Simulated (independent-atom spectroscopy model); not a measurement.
Simulated without chemical shifts from Dirac-Slater cross sections, dipole angular factors and TPP-2M paths; analyser transmission is flat. The TPP-2M gap parameter is set to 0, which shortens the paths if the solid is an insulator. Listed are full shells bound by more than 14 eV, with kinetic energy above 150 eV and area above 1 % of the strongest (a doublet is listed only if both partners pass the cuts on binding and kinetic energy, and then whole if its stronger partner passes 1 %); Auger lines and the 2s levels of N, O and F are left out, and shallow levels are bands in real solids. Conditions: photon energy 1486.7 eV, 54.7° between source and analyser; density 5.308 g/cm³.

Question: Every element of the compound shows at least one peak. Which elements are present, and in what ratio?

| binding energy (eV) | relative intensity |
| --- | --- |
| 16.9 | 13.3 |
| 17.7 | 9.3 |
| 29.2 | 2.1 |
| 29.8 | 1.4 |
| 32.1 | 9.1 |
| 33.3 | 6.3 |
| 40.4 | 5.2 |
| 41.9 | 3.6 |
| 73.5 | 23.6 |
| 95.6 | 13.7 |
| 103.3 | 7.3 |
| 120.8 | 5.6 |
| 122.9 | 7.0 |
| 124.9 | 2.9 |
| 153.2 | 3.9 |
| 169.4 | 2.1 |
| 180.1 | 2.8 |
| 443.9 | 100.0 |
| 451.4 | 68.7 |
| 528.2 | 57.6 |
| 537.5 | 39.5 |
| 573.0 | 30.6 |
| 583.4 | 21.0 |
| 665.3 | 57.6 |
| 703.2 | 27.4 |
| 766.4 | 28.6 |
| 812.7 | 13.2 |
| 820.8 | 14.1 |
| 827.2 | 17.6 |
| 870.8 | 6.4 |
| 940.0 | 8.1 |
| 1006.0 | 3.8 |
| 1217.0 | 17.5 |
| 1248.1 | 8.3 |

In this model the signal per atom, relative to the largest, is 0.817 for the peak at 443.9, 0.570 for the peak at 1217.0, 0.940 for the peak at 528.2, 1.00 for the peak at 573.0.

Answer: In₄GeSb₂Te. Assignments: 16.9 In 4d5/2, 17.7 In 4d3/2, 29.2 Ge 3d5/2, 29.8 Ge 3d3/2, 32.1 Sb 4d5/2, 33.3 Sb 4d3/2, 40.4 Te 4d5/2, 41.9 Te 4d3/2, 73.5 In 4p, 95.6 Sb 4p, 103.3 Te 4p, 120.8 Ge 3p3/2, 122.9 In 4s, 124.9 Ge 3p1/2, 153.2 Sb 4s, 169.4 Te 4s, 180.1 Ge 3s, 443.9 In 3d5/2, 451.4 In 3d3/2, 528.2 Sb 3d5/2, 537.5 Sb 3d3/2, 573.0 Te 3d5/2, 583.4 Te 3d3/2, 665.3 In 3p3/2, 703.2 In 3p1/2, 766.4 Sb 3p3/2, 812.7 Sb 3p1/2, 820.8 Te 3p3/2, 827.2 In 3s, 870.8 Te 3p1/2, 940.0 Sb 3s, 1006.0 Te 3s, 1217.0 Ge 2p3/2, 1248.1 Ge 2p1/2. Intensity over signal per atom gives In 100.0/0.817 ≈ 120, Ge 17.5/0.570 ≈ 31, Sb 57.6/0.940 ≈ 61, Te 30.6/1.00 ≈ 31, in the ratio 4 : 1 : 2 : 1.
